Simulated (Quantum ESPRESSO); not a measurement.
CsLiMoO₄, space group F-43m (No. 216):

```xyz
7
Lattice="0.0000 4.1960 4.1960 4.1960 0.0000 4.1960 4.1960 4.1960 0.0000" Properties=species:S:1:pos:R:3 pbc="T T T"
Cs     6.2940     6.2940     6.2940
Li     4.1960     4.1960     4.1960
Mo     2.0980     2.0980     2.0980
O      3.1152     5.2768     5.2768
O      5.2768     5.2768     3.1152
O      5.2768     3.1152     5.2768
O      3.1152     3.1152     3.1152
```
The cell comes from the Materials Project (a computed structure). It is CsLiMoO4 in F-43m; whether this form has been observed was not checked. Stability against distortions was not tested. Forces on the atoms reach 0.19 eV/Å at this level. The run has no spin polarisation.

```tsv
site	Wyckoff letter	site symmetry
Cs	c	-43m
Li	b	-43m
Mo	d	-43m
O	e	3m
```

Cores are frozen. Against all-electron runs on small test molecules, this scheme's |Vzz| missed by −2 to +6 % on O.

Problem. Where does symmetry force the field gradient to vanish or to be axial, and what does PBE PAW (JTH datasets; density from pw.x of a modified build of Quantum ESPRESSO, gradients reconstructed from it by a script) give?

Solution. 
```json
[
 {"site": "Cs", "by symmetry": "vanishes (cubic site)", "Vzz (a.u.)": "0", "η_Q": "–"},
 {"site": "Li", "by symmetry": "vanishes (cubic site)", "Vzz (a.u.)": "0", "η_Q": "–"},
 {"site": "Mo", "by symmetry": "vanishes (cubic site)", "Vzz (a.u.)": "0", "η_Q": "–"},
 {"site": "O", "by symmetry": "axial, η = 0 (an axis of order 3 or more)", "Vzz (a.u.)": "0.079", "η_Q": "0.00"}
]
```
